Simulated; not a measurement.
## Ac₃Hg (antiAuCu3 structure)

Method: PBEsol, scalar-relativistic; no spin polarisation; PAW, 600 eV, 6×6×6 k-mesh, Gaussian smearing of 0.05 eV; PAW files: the program's generated set soft_2.

```cif
data_structure
_symmetry_space_group_name_H-M 'Pm-3m'
_symmetry_Int_Tables_number 221
_cell_length_a 5.2070
_cell_length_b 5.2070
_cell_length_c 5.2070
_cell_angle_alpha 90.000
_cell_angle_beta 90.000
_cell_angle_gamma 90.000
_cell_volume 141.18
loop_
_atom_site_label
_atom_site_type_symbol
_atom_site_symmetry_multiplicity
_atom_site_Wyckoff_symbol
_atom_site_fract_x
_atom_site_fract_y
_atom_site_fract_z
_atom_site_occupancy
Ac1 Ac 3 c 0.00000 0.50000 0.50000 1
Hg1 Hg 1 a 0.00000 0.00000 0.00000 1
```

The structure was built from a prototype; whether the compound forms in it isn't claimed.

The cell above was scaled in volume, its shape and atoms being fixed by the lattice's symmetry. Energies are counted from the cell above.

The cell is relaxed to zero pressure at this level.

```csv
V (Å³/atom),ΔE (meV/atom),P from the stress (GPa)
33.883,7.06,1.69
34.589,1.66,0.80
35.295,0.00,0.00
36.001,1.69,-0.71
36.707,6.33,-1.33
```

Task: Do the energies and the pressures agree? Compare −ΔE/ΔV between neighbouring points (1 meV/Å³ = 0.1602 GPa) with the mean of their pressures.

Result: 
| interval (Å³/atom) | −ΔE/ΔV (GPa) | mean P (GPa) |
| --- | --- | --- |
| 33.88 to 34.59 | 1.2 | 1.2 |
| 34.59 to 35.29 | 0.4 | 0.4 |
| 35.29 to 36.00 | -0.4 | -0.4 |
| 36.00 to 36.71 | -1.1 | -1.0 |
They differ by 0.04 GPa at most.

Task: What do the two routes give for V0, B0 and B0′?

Result: A third-order Birch–Murnaghan fit of the energies: V0 = 35.28 Å³/atom, B0 = 38 GPa, B0′ = 4.9. A polynomial of P in ln V, with B = −dP/d ln V at P = 0: V0 = 35.29 Å³/atom, B0 = 38 GPa, B0′ = 5.2.

B0·V0 = 37.9 GPa × 35.28 Å³ = 8.34 eV/atom sets the scale: near the minimum ΔE ≈ ½ B0 V0 x², with x = V/V0 − 1, and a pressure of 0.4 GPa squeezes the volume by about 1 %. At the ends of the curve: x = −4.0 % predicts 6.5 meV/atom and the run gives 7.1; x = +4.1 % predicts 6.8 meV/atom and the run gives 6.3. The lopsidedness is anharmonic: atoms resist being pushed together more than being pulled apart.

Scalar-relativistic only: spin–orbit splittings of the heavy atoms' levels are missing. The run is a metal.

Time and hardware: 5 of the runs behind this (PBEsol single point; inputs of 4 atoms) took 13 to 43 s of wall time each (median 14 s), on 4 threads (processor not recorded). The program was a development build.
